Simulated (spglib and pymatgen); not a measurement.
The cell below is in an arbitrary setting: basis, origin, orientation and order of atoms are not standard.

```cif
data_O24Si12
_chemical_formula_sum 'O24 Si12'
_space_group_name_H-M_alt 'P 1'
_space_group_IT_number 1
_cell_length_a 11.49096
_cell_length_b 11.49096
_cell_length_c 7.52579
_cell_angle_alpha 130.914
_cell_angle_beta 90.000
_cell_angle_gamma 124.825
loop_
_space_group_symop_operation_xyz
  'x, y, z'
loop_
_atom_site_label
_atom_site_type_symbol
_atom_site_fract_x
_atom_site_fract_y
_atom_site_fract_z
_atom_site_occupancy
O1 O 0.45041 0.46826 0.95529 1
O2 O 0.71057 0.23220 0.47812 1
O3 O 0.95041 0.01928 0.11705 1
O4 O 0.01895 0.33782 0.25631 1
O5 O 0.12969 0.94856 0.11487 1
O6 O 0.45842 0.58050 0.74330 1
O7 O 0.21057 0.77566 0.11454 1
O8 O 0.69472 0.90936 0.83586 1
O9 O 0.93807 0.00316 0.74908 1
O10 O 0.27784 0.54947 0.95562 1
O11 O 0.69022 0.31230 0.23430 1
O12 O 0.45392 0.16856 0.32686 1
O13 O 0.51895 0.28680 0.95311 1
O14 O 0.43807 0.45970 0.29858 1
O15 O 0.69823 0.21608 0.81385 1
O16 O 0.77784 0.59293 0.77158 1
O17 O 0.19823 0.76710 0.75413 1
O18 O 0.19472 0.06680 0.72510 1
O19 O 0.95842 0.92306 0.34506 1
O20 O 0.87080 0.64243 0.32108 1
O21 O 0.95392 0.32600 0.75250 1
O22 O 0.19022 0.65486 0.31766 1
O23 O 0.37080 0.68589 0.59204 1
O24 O 0.62969 0.89754 0.31603 1
Si1 Si 0.49029 0.65865 0.61702 1
Si2 Si 0.99029 0.90865 0.53508 1
Si3 Si 0.65835 0.32671 0.45314 1
Si4 Si 0.40043 0.32179 0.98439 1
Si5 Si 0.74821 0.16957 0.59177 1
Si6 Si 0.19452 0.60988 0.47839 1
Si7 Si 0.45412 0.62548 0.99399 1
Si8 Si 0.69452 0.36588 0.08217 1
Si9 Si 0.24821 0.91357 0.07617 1
Si10 Si 0.15835 0.57671 0.03508 1
Si11 Si 0.95412 0.86948 0.08577 1
Si12 Si 0.90043 0.06579 0.98799 1
```

Problem. Find the space group, the conventional cell and the occupied Wyckoff positions.

Solution. Tetragonal, point group 422, Pearson symbol tP36; the primitive cell holds 36 atoms. Sites, in one of the equivalent choices of origin:

Space group P4₃2₁2 (No. 96); a = b = 7.5258 Å, c = 8.6836 Å, α = β = γ = 90.00°

```csv
atom,site,symmetry,x,y,z
Si,4a,..2,0.4160,0.4160,0.0000
Si,8b,1,0.3261,0.1202,0.2470
O,8b,1,0.4446,0.1239,0.4005
O,8b,1,0.1204,0.1159,0.2963
O,8b,1,0.3638,0.2965,0.1467
```

The structure is the DFT-relaxed one (GGA, GGA+U or r2SCAN) of Materials Project entry mp-559872. Worked out with spglib and pymatgen to 0.01 Å.
